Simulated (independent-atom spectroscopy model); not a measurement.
Calculated thin-foil intensities (RBEB ionisation, xraylib yields and rates) for an ideal detector. Only a fixed set of main lines is modelled (Kα, Kβ; from Sc Lℓ, Lη, Lα, Lβ1-4,6,15, Lγ1-3; from Gd Mα and Mβ, which are rough), and Siegbahn partners within 80 eV are merged at their weighted mean. Lines under 0.5 % are left out. Conditions: 200 keV beam, spectrum up to 10 keV.

Question: Every element of the compound shows at least one peak. Which elements are present, and in what ratio?

| energy (keV) | relative intensity |
| --- | --- |
| 0.884 | 0.52 |
| 1.012 | 9.1 |
| 1.035 | 3.6 |
| 1.254 | 100.0 |
| 3.443 | 9.1 |
| 3.663 | 3.9 |
| 3.734 | 1.6 |
| 3.905 | 1.1 |
| 8.631 | 8.6 |
| 9.572 | 1.2 |

In this model the signal per atom, relative to the largest, is 1.00 for the peak at 1.012, 0.782 for the peak at 1.254, 0.997 for the peak at 3.443.

Answer: Mg₁₄ZnSn. Assignments: 0.884 Zn Lℓ, 1.012 Zn Lα1,2, 1.035 Zn Lβ1, 1.254 Mg Kα1,2, 3.443 Sn Lα1,2, 3.663 Sn Lβ1, 3.734 Sn Lβ3,4, 3.905 Sn Lβ2,15, 8.631 Zn Kα1,2, 9.572 Zn Kβ1,3. Intensity over signal per atom gives Zn 9.1/1.00 ≈ 9.1, Mg 100.0/0.782 ≈ 130, Sn 9.1/0.997 ≈ 9.1, in the ratio 1 : 14 : 1.
